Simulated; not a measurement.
According to PBE in a plane-wave PAW code, AlB$_{2}$ in the hexagonal phase (P6/mmm; Al on 1a, B on 2d) relaxes to a = 3.009 Å, c = 3.280 Å. Against the elements it lies at -0.042 eV/atom, with no fitted shifts.

Electronic character: metallic (no gap).

An equation-of-state fit gives a bulk modulus of 177 GPa.

Symmetry was held in the PBE relaxation. The references are the lowest solids computed at this level, not always the standard phases.

Potentials: the earlier of the program's two PAW sets.
